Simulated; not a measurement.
**How the vibrations of Ga2Cu change with volume**

Level of theory: DFT LDA, scalar-relativistic, plane waves, PAW. Settings: 420 eV plane-wave cutoff, Γ-centred 16×16×8 mesh, Fermi-Dirac smearing of 0.15 eV. No spin polarisation. Phonons by linear response, acoustic sum rule imposed.

Relaxed structure:
Space group P4/mmm (No. 123). a = 2.772 Å, b = 2.772 Å, c = 5.668 Å, α = 90.00°, β = 90.00°, γ = 90.00°
| atom | site | symmetry | x | y | z |
| --- | --- | --- | --- | --- | --- |
| Ga | 2h | 4mm | 0.5000 | 0.5000 | 0.2832 |
| Cu | 1a | 4/mmm | 0.0000 | 0.0000 | 0.0000 |

In a metal, frequencies depend on the k mesh and the smearing, soft modes most.

Cells at 0.98 and 1.02 times the equilibrium volume were relaxed in shape and atoms as far as symmetry leaves them free; γ = −d ln ν / d ln V, modes matched by rank.

Problem. Give the optical frequencies at Γ (cm⁻¹) at the three volumes and the mode Grüneisen parameters.

Solution.
| 0.98 V | V | 1.02 V | γ | degeneracy |
| --- | --- | --- | --- | --- |
| 77 | 75 | 73 | 1.26 | 2 |
| 159 | 153 | 147 | 1.86 | 2 |
| 206 | 197 | 190 | 2.02 | 1 |
| 256 | 247 | 238 | 1.85 | 1 |

Problem. What pressures hold the two strained cells, and what bulk modulus follows?

Solution. 2.15 GPa at 0.98 V and -1.91 GPa at 1.02 V, so B = −dP/d ln V ≈ 101 GPa.

Wall time of the runs, where recorded: LDA cell relaxation (3 atoms), 60 s; LDA fixed-volume relaxation (2 runs, 3 atoms), 70 to 71 s each; LDA phonon run (3 runs), 4.3 to 4.9 min each. They ran on one thread of Arm Neoverse V1. This isn't a like-for-like benchmark. The hosts were shared, so the times are rough. The program was a development build.
